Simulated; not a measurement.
CrB-type RaGa

Method: PBE, scalar-relativistic; no spin polarisation; PAW, 600 eV, Γ-centred 8×8×8 mesh, 0.05 eV Gaussian smearing; PAW files: the program's generated set soft_2.

```xyz
4
Lattice="2.6539 -6.3255 0.0000 2.6539 6.3255 0.0000 0.0000 0.0000 4.5885" Properties=species:S:1:pos:R:3 pbc="T T T"
Ra    2.6539   -4.4980    1.1471
Ra    2.6539    4.4980    3.4414
Ga    2.6539   -0.6695    1.1471
Ga    2.6539    0.6695    3.4414
```

The start was a prototype's sites filled with these elements, not a measured cell.

The geometry was relaxed with PBE and stays fixed; the gap of the first row includes a band path, the others are on their meshes. A negative pressure means that the level wants a smaller cell.

```csv
level,k-mesh,gap (eV),P (GPa),rough cost (core-min)
PBE,8×8×8,metal,0.0,–
```

(1) One more run on this cell gave a gap of zero (metallic), a pressure of -2.5 GPa. Which level was it?
A. PBEsol (8×8×8)
B. LDA (8×8×8)
C. r²SCAN (8×8×8)

(2) One more run on this cell gave a gap of zero (metallic), a pressure of -0.4 GPa. Which level was it?
A. r²SCAN (8×8×8)
B. PBEsol (8×8×8)
C. LDA (8×8×8)

Answers:

(1) B.

(2) A.

The levels offered and not asked for:
```csv
level,k-mesh,gap (eV),P (GPa),rough cost (core-min)
PBEsol,8×8×8,metal,-1.6,0.7
```

**Why the levels differ.**

The pressures rise from LDA over PBEsol to PBE. The gradient terms favour an uneven density and so weaken the binding; PBEsol's are smaller than PBE's, and LDA has none.

No row holds spin–orbit coupling, which matters for elements this heavy.

Pressures are a third of the stress tensor's trace; costs are rough, on shared cores.
